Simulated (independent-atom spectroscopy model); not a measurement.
# X-ray reflectivity of MgF₂ / Sn / ZrN / LiF / Si

Model calculation of the specular X-ray reflectivity by Parratt recursion with Névot-Croce roughness and Henke factors; no beam divergence or background; θ is the grazing angle of incidence, not 2θ. Photon energy 8047.8 eV; layers from the top.

| layer | density (g/cm³) | thickness (nm) | roughness of its top (nm) |
| --- | --- | --- | --- |
| MgF₂ | 3.1 | 3.86 | 0.95 |
| Sn | 6.25 | 7.6 | 0.48 |
| ZrN | 6.53 | 3.33 | 0.46 |
| LiF | 2.55 | 3.62 | 0.58 |
| Si | 2.33 | substrate | 0.54 |

(θ (°), log₁₀ R): (0.100, -0.01), (0.150, -0.02), (0.200, -0.04), (0.250, -0.08), (0.300, -0.19), (0.350, -0.46), (0.400, -1.07), (0.450, -2.44), (0.500, -2.53), (0.550, -2.17), (0.600, -2.31), (0.650, -2.56), (0.700, -2.67), (0.750, -2.70), (0.800, -2.87), (0.850, -3.31), (0.900, -4.37), (0.950, -3.77), (1.000, -3.29), (1.050, -3.17), (1.100, -3.27), (1.150, -3.56), (1.200, -4.13), (1.250, -5.37), (1.300, -4.59), (1.350, -4.20), (1.400, -4.14), (1.450, -4.27), (1.500, -4.56), (1.550, -5.09), (1.600, -6.36), (1.650, -5.90), (1.700, -5.24), (1.750, -5.00), (1.800, -4.93), (1.850, -4.98), (1.900, -5.16), (1.950, -5.52), (2.000, -6.25), (2.050, -6.92), (2.100, -5.94), (2.150, -5.61), (2.200, -5.52), (2.250, -5.57), (2.300, -5.74), (2.350, -6.08), (2.400, -6.66), (2.450, -7.91), (2.500, -7.10), (2.550, -6.66), (2.600, -6.53), (2.650, -6.57), (2.700, -6.75), (2.750, -7.05), (2.800, -7.42), (2.850, -7.54), (2.900, -7.36), (2.950, -7.22), (3.000, -7.21), (3.050, -7.32)

The reflectivity stays below one half from 0.35° on. Away from its ends the grid shows 7 minima deeper than 0.02 in log₁₀ R, and log₁₀ R is -7.3 at 3.05°.
